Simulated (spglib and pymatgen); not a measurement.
Space group R-3m, hexagonal axes (No. 166); a = b = 2.4664 Å, c = 24.8479 Å, α = β = 90.00°, γ = 120.00°

```tsv
atom	site	symmetry	x	y	z
C	6c	3m	0.0000	0.0000	0.0872
C	6c	3m	0.0000	0.0000	0.2462
```

The cell is strained by -2 % along [001]; perpendicular directions and fractional coordinates are kept.

Give the symmetry of the changed crystal and its independent sites.

Trigonal, point group -3m (order 12, from 12), Pearson symbol hR4. (No energy is implied.) Sites in one of the equivalent settings:

Space group R-3m, hexagonal axes (No. 166); a = 2.466 Å, b = 2.466 Å, c = 24.351 Å, α = 90.00°, β = 90.00°, γ = 120.00°

| atom | site | symmetry | x | y | z |
|---|---|---|---|---|---|
| C | 6c | 3m | 0.0000 | 0.0000 | 0.0872 |
| C | 6c | 3m | 0.0000 | 0.0000 | 0.2462 |

The structure is the DFT-relaxed one (GGA, GGA+U or r2SCAN) of Materials Project entry mp-2516584. By spglib and pymatgen, symprec 0.01 Å.
